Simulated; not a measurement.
According to PBE in a plane-wave PAW code, Ca$_{3}$BiN in the anti-perovskite structure (Pm-3m) relaxes to a = 4.912 Å. N has 6 nearest neighbours from 2.46 Å (octahedral); Bi has 12 nearest neighbours from 3.47 Å (cuboctahedral). Against the elements it lies at -1.02 eV/atom, with no fitted shifts.

The Kohn–Sham gap is 0.39 eV (direct). The valence maximum lies at Γ and the conduction minimum at Γ.

An equation-of-state fit gives a bulk modulus of 54.2 GPa.

The workflow started from an entry of the Crystallography Open Database (COD). Its standing as an ambient phase is unchecked. Symmetry was held in the PBE relaxation; its stability against distortions is not shown here. The references are the lowest solids computed at this level, not always the standard phases (solids in place of the gases). Spin–orbit coupling is left out wherever it is not named.

Potentials: the later of the program's two PAW sets.
